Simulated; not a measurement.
An unnamed-code run. Input:

Unnamed-code input:
```yaml
crystal:
  lattice:
    - [0.0, 2.9481075239, 2.9481075239]
    - [2.9481075239, 0.0, 2.9481075239]
    - [2.9481075239, 2.9481075239, 0.0]
  atoms:
    - { symbol: Rh, position: [0.75, 0.75, 0.75], spin: 0.0 }
    - { symbol: Fe, position: [0.0, 0.0, 0.0], spin: 3.11 }
    - { symbol: Rh, position: [0.25, 0.25, 0.25], spin: 0.0 }
    - { symbol: Fe, position: [0.5, 0.5, 0.5], spin: -3.11 }
kpoints:
  mp_grid: { grid: [12, 12, 12] }
  band_path:
    path:
      - [[0.0, 0.0, 0.0], [0.5, 0.0, 0.5], [0.625, 0.25, 0.625]]  # Γ-X-U
      - [[0.375, 0.375, 0.75], [0.0, 0.0, 0.0], [0.5, 0.5, 0.5], [0.5, 0.25, 0.75], [0.5, 0.0, 0.5]]  # K-Γ-L-W-X
    npoints: 18
basis: { xc_grid: 2 }
hamiltonian:
  xc: pbesol
  pseudopotentials: { kind: paw }
magnetization: { spin_polarized: true }
scf:
  n_extra_bands: 12
  convergence: { dr2_threshold: 0.0000000001 }
  occupations: { method: gaussian, width: 0.1 }
checkpoint: { write: metal.run }
output:
  forces: true
  stress: true
  eigenvalues: true
  cutoff_correction: 700 eV
  dos:
    e_range: [-15.0, 12.0]
    de: 0.05
    nscf_kmesh: { grid: [18, 18, 18] }
    projected: { site_lists: { cell: [Fe, Rh] } }
```

Output (shortened):

```
Pseudopotentials: kind: paw
Pseudopotential: Rh, paw, valence charge 17
Pseudopotential: Fe, paw, valence charge 16
Functional definition: PBEsol
Crystal: 4 atoms, lattice volume = 51.246 Å³
Basis set: ecut = 420 eV, 965 PW (Γ), exchange–correlation on 60×60×60 points (8 copies of the dense FFT grid, shifted against one another)
Bands: 45, of which v1, the nominal top of the filled ones, is band 33 counted from 1 (32 counted from 0)
Symmetry: 48 space group operations
Space group: Fm-3m (ITA 225), of the structure as read, at distance tolerance 3.7e-5 Å
k-points: 72 of 1728
PAW frozen core: Rh, regenerated for the run's functional, and the local potential with it
PAW frozen core: Fe, regenerated for the run's functional, and the local potential with it
Initial density: superposition of atomic densities (chi_scale 0.1, normalization cell)
Starting moments: Σ|m| = 6.22 μB on 2 of 4 sites
Starting magnetic order: antiferromagnet; a translation exchanges its spin sublattices: spin-degenerate at every k-point
Initial wavefunctions: pseudopotential atomic-orbital guess
Eigensolver: davidson
Functional: x = pbesol(κ = 0.804, μ = 0.12345679012345678), c = pbesol(β = 0.046)
spin-down is spin-up translated by (0.5, 0.5, 0.5) …
SCF iter   1: F=—  HF=-21576.390181 eV  |F-HF|=—  |Δ(HF+E_count)|=         —  Δρ=6.70e-2 (↑6.70e-2 ↓6.70e-2)  dr2=8.13e0  dr2_m=2.80e-1  M=0.000 μB ∫|m|=6.313 μB  β_m=0.30  ethr=3.10e-3  ⟨swp⟩=5.4  Hψ=10722  notcnv=0  defer=51
Mixer restart at iter 1: flushing history
all-band conjugate gradients solve this SCF's bands
preconditioner: auto → Kerker (q_TF=auto, 2.846 Å⁻¹)
spin=Collinear: Kerker preconditioning applied to the charge; magnetization (m = ρ↑ − ρ↓) channel mixes plain (no charge-response kernel on spin).
SCF iter   2: F=—  HF=-21575.317722 eV  |F-HF|=—  |Δ(HF+E_count)|=    1.07e0  Δρ=4.10e-2 (↑4.10e-2 ↓4.10e-2)  dr2=2.41e0  dr2_m=2.47e-1  M=0.000 μB ∫|m|=6.453 μB  β_m=0.49  ethr=3.10e-3  ⟨swp⟩=2.8  Hψ=5704  notcnv=0  defer=329
SCF iter   3: F=—  HF=-21575.170554 eV  |F-HF|=—  |Δ(HF+E_count)|=   1.47e-1  Δρ=1.07e-2 (↑1.07e-2 ↓1.07e-2)  dr2=3.27e-2  dr2_m=3.16e-2  M=0.000 μB ∫|m|=6.539 μB  β_m=0.66  ethr=3.10e-3  ⟨swp⟩=2.0  Hψ=4840  notcnv=0  defer=329
SCF iter   4: F=—  HF=-21575.247153 eV  |F-HF|=—  |Δ(HF+E_count)|=   7.66e-2  Δρ=4.20e-3 (↑4.20e-3 ↓4.20e-3)  dr2=3.63e-2  dr2_m=1.03e-3  M=0.000 μB ∫|m|=6.464 μB  β_m=0.83  ethr=4.95e-5  ⟨swp⟩=2.0  Hψ=6562  notcnv=0  defer=350
SCF iter   5: F=—  HF=-21575.256233 eV  |F-HF|=—  |Δ(HF+E_count)|=   9.08e-3  Δρ=2.31e-3 (↑2.31e-3 ↓2.31e-3)  dr2=4.10e-3  dr2_m=2.76e-4  M=0.000 μB ∫|m|=6.473 μB  β_m=0.77  ethr=4.95e-5  ⟨swp⟩=2.0  Hψ=4898  notcnv=0  defer=351
SCF iter   6: F=—  HF=-21575.254004 eV  |F-HF|=—  |Δ(HF+E_count)|=   2.23e-3  Δρ=1.26e-3 (↑1.26e-3 ↓1.26e-3)  dr2=2.23e-3  dr2_m=3.12e-6  M=0.000 μB ∫|m|=6.478 μB  β_m=0.89  ethr=6.21e-6  ⟨swp⟩=2.0  Hψ=5675  notcnv=0  defer=351
SCF iter   7: F=—  HF=-21575.253787 eV  |F-HF|=—  |Δ(HF+E_count)|=   2.17e-4  Δρ=4.06e-4 (↑4.06e-4 ↓4.06e-4)  dr2=2.07e-4  dr2_m=4.47e-7  M=0.000 μB ∫|m|=6.475 μB  β_m=0.94  ethr=3.37e-6  ⟨swp⟩=1.3  Hψ=3597  notcnv=0  defer=351
SCF iter   8: F=—  HF=-21575.253756 eV  |F-HF|=—  |Δ(HF+E_count)|=   3.05e-5  Δρ=3.42e-5 (↑3.42e-5 ↓3.42e-5)  dr2=2.24e-6  dr2_m=2.07e-7  M=0.000 μB ∫|m|=6.473 μB  β_m=0.97  ethr=3.14e-7  ⟨swp⟩=2.2  Hψ=4475  notcnv=0  defer=351
SCF iter  13: F=-21575.253757 eV  HF=-21575.253757 eV  |F-HF|=7.28e-12  |Δ(HF+E_count)|=  3.64e-12  Δρ=2.91e-8 (↑2.91e-8 ↓2.91e-8)  dr2=1.04e-12  dr2_m=1.30e-13  M=0.000 μB ∫|m|=6.474 μB  ethr=1.00e-12  ⟨swp⟩=7.6  Hψ=14043  notcnv=0
SCF 1 converged in 13 iterations: F = -21575.253757 eV  dr2 = 1.04e-12
NSCF: frozen V_eff on 110 k-points
spin-down is spin-up translated by (0.5, 0.5, 0.5) …
NSCF: frozen V_eff on 195 k-points
spin-down is spin-up translated by (0.5, 0.5, 0.5) …
SCF converged after 13 iterations
Magnetization: 0.0000 μB (33.0000 up, 33.0000 down)
Absolute magnetization: 6.5016 μB (∫|ρ↑−ρ↓|, with the PAW one-centre terms)
Spin contamination: 3.6280 ħ² per cell (⟨S²⟩ above its minimum at these occupations)
Per-site moments (μB) at R_I (Å): [(9.731503816419772e-17, 1.0531686036239933), (3.0554399896908464, 1.0531686036239933), (-1.8287176445443978e-16, 1.0531686036239938), (-3.0554399896908464, 1.0531686036239936)]
Free energy (F): -21575.253757 eV
Harris-Foulkes:  -21575.253757 eV  (|F-HF|=7.28e-12)
Internal energy: -21575.246781 eV  (E = F + TS)
E sigma→0 (E₀):  -21575.250269 eV
Entropy (-TS):   -0.006976 eV (-1.744 meV/atom)
Estimated correction to a cutoff of 700 eV: -0.010715 eV
Fermi energy:    20.495009 eV
--- Per-component energies (eV) ---
  E_band       = -623.346059
  E_kinetic    = 1841.812168
  E_local      = -7372.787594  (includes V_loc(G=0)·N_el)
  E_nonlocal   = 1159.673309
  E_hartree    = 2873.580790
  E_xc         = -674.284361
  E_vxc        = -857.211655  (∫ρ·V_xc dr)
  E_paw        = -9720.501317  (= ΣΔE_a)
  E_vpaw       = -1141.997292  (= ΣTr[D̂ρ^β])
  E_aug_tail   = 0.003471  (compensation charges beyond the density's cutoff)
  E_ewald      = -9683.654051
  E_core_change = 0.910803  (= ΣΔE_core)
  E_smearing   = -0.006976  (= −TS)
  E_closure    = 0.000000  (closes the sum)
  Σ components = -21575.253757   (vs F -21575.253757, Δ=0.00e0)
  [band-id]    e_kinetic+e_local+e_nonlocal+2·e_hartree+e_vxc+e_vpaw+e_augmentation_tail = -623.346011   (vs E_band -623.346059, Δ=4.77e-5)
--- Forces (eV/Å), atoms counted from 1 ---
  atom   1  Rh     0.00000000     0.00000000     0.00000000
  atom   2  Fe     0.00000000     0.00000000     0.00000000
  atom   3  Rh     0.00000000     0.00000000     0.00000000
  atom   4  Fe     0.00000000     0.00000000     0.00000000
  max |Σ_I F_I| component: 0.0 eV/Å
--- Stress (GPa, compression-positive) ---
        0.000435       0.000000       0.000000
        0.000000       0.000435       0.000000
        0.000000       0.000000       0.000435
  P = ⅓ Tr σ = 0.0004 GPa (0.004 kbar)
  The stress holds the Pulay correction. Without it, at fixed plane waves, as pw.x and ABINIT print it: P = -0.0927 GPa
  The stress includes an estimate of the error left by incomplete SCF convergence (largest component  0.0000 GPa …
--- Band table (eV; the first three rows and the last of 144) ---
  k-point 0 ↑: bands = ["-68.6395", "-65.1473", "-58.1267", "-58.0931", "-34.8045", "-34.8045", "-34.8045", "-31.3917", "-31.3917", "-31.3917", "-26.1067", "-26.1067", "-26.1067", "-25.9732", "-25.9732", "-25.9732", "11.8495", "14.7330", "14.7330", "15.8819", "15.8819", "15.8819", "16.7226", "16.7226", "16.7226", "18.3931", "18.3931", "18.3931", "18.4582", "18.4582", "20.4202", "20.4202", "21.1934", "21.1934", "21.1934", "21.3225", "21.3225", "28.3298", "28.8710", "28.8710", "28.8710", "29.2918", "29.2918", "29.2918", "30.4852"]
  k-point 1 ↑: bands = ["-68.6395", "-65.1473", "-58.1262", "-58.0936", "-34.8045", "-34.8045", "-34.8045", "-31.3918", "-31.3918", "-31.3916", "-26.1043", "-26.1043", "-26.1038", "-25.9767", "-25.9755", "-25.9755", "11.9584", "14.7875", "14.7875", "15.7990", "15.8962", "15.8962", "16.7287", "16.7287", "16.7831", "18.3453", "18.3453", "18.4245", "18.4649", "18.4649", "20.3564", "20.3564", "20.9539", "21.1834", "21.1834", "21.3077", "21.3077", "27.6561", "28.4758", "28.6583", "28.6583", "29.2596", "29.2596", "29.3670", "30.8287"]
  k-point 2 ↑: bands = ["-68.6394", "-65.1472", "-58.1246", "-58.0953", "-34.8046", "-34.8046", "-34.8044", "-31.3921", "-31.3921", "-31.3916", "-26.0975", "-26.0975", "-26.0958", "-25.9862", "-25.9821", "-25.9821", "12.2771", "14.9458", "14.9458", "15.6460", "15.9405", "15.9405", "16.7429", "16.7429", "16.8644", "18.1832", "18.1832", "18.5080", "18.5080", "18.5167", "20.1825", "20.1825", "20.3273", "21.1260", "21.1260", "21.2911", "21.2911", "26.0489", "28.3137", "28.3137", "28.7141", "29.1352", "29.1352", "29.5107", "31.5753"]
  k-point 71 ↓: bands = ["-68.6393", "-65.1469", "-58.1102", "-58.1102", "-34.8058", "-34.8044", "-34.8044", "-31.3948", "-31.3914", "-31.3914", "-26.1256", "-26.1222", "-26.0383", "-26.0383", "-25.9604", "-25.9604", "14.8745", "15.1110", "15.1896", "15.1896", "16.4514", "16.8466", "16.8466", "16.8518", "17.4146", "17.4146", "17.6753", "18.1640", "18.8536", "18.9310", "18.9310", "19.7480", "20.0879", "21.0273", "21.0273", "21.5771", "21.6024", "21.6431", "21.8686", "21.8686", "31.2061", "31.4085", "31.4085", "31.4779", "35.9517"]
  band table: 45 of 45 bands, residual norms ≤ 1.0e-3 eV
```

Cost: around 40 core-seconds (rough) on shared cores.

Space group Pm-3m (CsCl type). The workflow started from an entry of the Crystallography Open Database (COD). Whether it is the stable phase at ambient conditions was not checked. The cell was relaxed with PBEsol under the symmetry of its start, as lowered by the spin order; whether a distortion lowers the energy is not shown. Spin order of the final state: antiferromagnetic, chosen from 5 collinear starts compared on coarse meshes (ties went to the first, and starts can fall back to one state), not a proven ground state. Point labels and valley counts follow the cell and symmetry of the run, lower than the named group. Scalar-relativistic: spin–orbit coupling is off unless named, which matters more the heavier the elements.

Potentials: the later of the program's two PAW sets.

The unnamed code is a plane-wave DFT program.
